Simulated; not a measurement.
## Vibrational response of Hg3P2

These are results of an electronic-structure code, DFT PBE, scalar-relativistic, plane waves, PAW, not measurements. Cutoff 420 eV, 6×6×6 k-points (Γ-centred), fixed occupations. No spin polarisation. Phonons by linear response, acoustic sum rule imposed.

The cell, relaxed at this level:
```
CELL_PARAMETERS angstrom
3.61822 2.08898 3.59963
-3.61822 2.08898 3.59963
0.00000 -4.17796 3.59963
ATOMIC_POSITIONS crystal
Hg 0.50000 0.00000 0.00000
Hg 0.00000 0.50000 0.00000
Hg 0.00000 0.00000 0.50000
P 0.28434 0.28434 0.28434
P 0.71566 0.71566 0.71566
```

The structure comes from a generated guess, relaxed at this level; another structure or a mixture of phases may lie lower. Spin–orbit coupling is left out, which matters for heavy elements. No dispersion correction is applied, so modes and constants that involve weak contacts between layers, chains or molecules come out too soft.

**Question.** Is this structure stable against zone-centre distortions?

**Answer.** Yes, at Γ: no optical mode is imaginary. Strains and other wave vectors aren't tested by this run.

**Question.** List the optical modes at Γ (i marks imaginary ones).

**Answer.**
```
frequency (cm⁻¹)  degeneracy  IR intensity of the level ((D/Å)²/amu)
              35           1                                    0.00
              44           2                                    0.02
              81           2                                    0.08
             104           1                                    0.00
             239           1                                    0.00
             275           2                                    0.00
             306           1                                    0.59
             311           2                                   13.31
```

The PBE phonon run behind this took 20 min of wall time on one thread of Arm Neoverse V1, with a peak memory of 2.3 GiB. Command: `dft run input.yaml --threads 1 --pin off --max-ram 2560MiB --backend cpu --events-out ev --progress --plain --runs-dir out`. The host was shared with other jobs. The program was a development build.
